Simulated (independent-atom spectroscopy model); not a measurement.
Calculated thin-foil intensities (RBEB ionisation, xraylib yields and rates) for an ideal detector. Only a fixed set of main lines is modelled (Kα, Kβ; from Sc Lℓ, Lη, Lα, Lβ1-4,6,15, Lγ1-3; from Gd Mα and Mβ, which are rough), and Siegbahn partners within 80 eV are merged at their weighted mean. Lines under 0.5 % are left out. Conditions: 200 keV beam, spectrum up to 20 keV.

Q: Every element of the compound shows at least one peak. Which elements are present, and in what ratio?

```
energy (keV)  relative intensity
       0.615                 2.5
       0.628                0.66
       0.704                23.4
       0.718                 6.7
       0.792                 1.3
       1.806                 8.2
       1.872                 3.5
       3.188                 3.8
       3.437                 1.2
       3.604               100.0
       3.844                43.7
       3.915                16.8
       3.980                0.78
       4.101                12.6
       4.349                 5.6
       4.600                 3.4
       6.400                31.8
       7.058                 4.3
      14.142                 4.8
      15.832                0.76
```

In this model the signal per atom, relative to the largest, is 0.954 for the peak at 6.400, 0.984 for the peak at 1.806, 1.00 for the peak at 3.604.

A: SrFe₄Sb₁₂. Assignments: 0.615 Fe Lℓ, 0.628 Fe Lη, 0.704 Fe Lα1,2, 0.718 Fe Lβ1, 0.792 Fe Lβ3,4, 1.806 Sr Lα1,2, 1.872 Sr Lβ1, 3.188 Sb Lℓ, 3.437 Sb Lη, 3.604 Sb Lα1,2, 3.844 Sb Lβ1, 3.915 Sb Lβ3,4, 3.980 Sb Lβ6, 4.101 Sb Lβ2,15, 4.349 Sb Lγ1, 4.600 Sb Lγ2,3, 6.400 Fe Kα1,2, 7.058 Fe Kβ1,3, 14.142 Sr Kα1,2, 15.832 Sr Kβ1,3. Intensity over signal per atom gives Fe 31.8/0.954 ≈ 33, Sr 8.2/0.984 ≈ 8.3, Sb 100.0/1.00 ≈ 100, in the ratio 4 : 1 : 12.
